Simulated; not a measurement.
The cell whose phonons are given is a generated cell of CsSnI3: the first start was made by placing the elements on the sites of a structure type, and the end was not matched to a known phase here, so it may be hypothetical. Known forms of CsSnI3 include space group No. 62, 221.

Phonons of a relaxed structure of CsSnI₃ by density-functional perturbation theory (low response-accuracy setting, no LO–TO term) at the zone centre. All values below come from PBE (plane waves to 420 eV, PAW, scalar-relativistic). Γ-centred k-mesh 4×4×4, Fermi–Dirac smearing 0.05 eV. The values are rounded to 5 cm⁻¹; in metals and narrow-gap cells they move by 10 % and more with mesh and smearing.

Space group R-3c, hexagonal axes (No. 167); a = 8.914 Å, b = 8.914 Å, c = 21.374 Å, α = 90.00°, β = 90.00°, γ = 120.00°

```json
[
 {"atom": "Cs", "site": "6a", "symmetry": "32", "x": "0.0000", "y": "0.0000", "z": "0.2500"},
 {"atom": "Sn", "site": "6b", "symmetry": "-3.", "x": "0.0000", "y": "0.0000", "z": "0.0000"},
 {"atom": "I", "site": "18e", "symmetry": ".2", "x": "0.5538", "y": "0.5538", "z": "0.2500"}
]
```
(The calculation used a cell of 10 atoms; values per cell refer to that cell.)

Space group R-3c (No. 167), AFLOW prototype ABC3_hR10_167_a_b_e (as in the high-temperature, paraelectric form of LiNbO3).

Is this structure dynamically stable at those wavevectors?

The softest mode is slightly imaginary, 11i cm⁻¹, within the 15i cm⁻¹ that we allow for numerical noise: the structure is at the edge of an instability, and these data cannot settle on which side. Other wavevectors were not sampled.

Give the phonon wavenumbers.


```json
[
 {"q": "Γ", "wavenumbers (cm⁻¹; i marks imaginary)": "10i (×4), 0 (×3), 10, 15, 20 (×2), 25, 30, 35 (×2), 40 (×5), 50 (×4), 90 (×2), 100 (×3), 110"}
]
```

The calculation was run without spin polarisation.
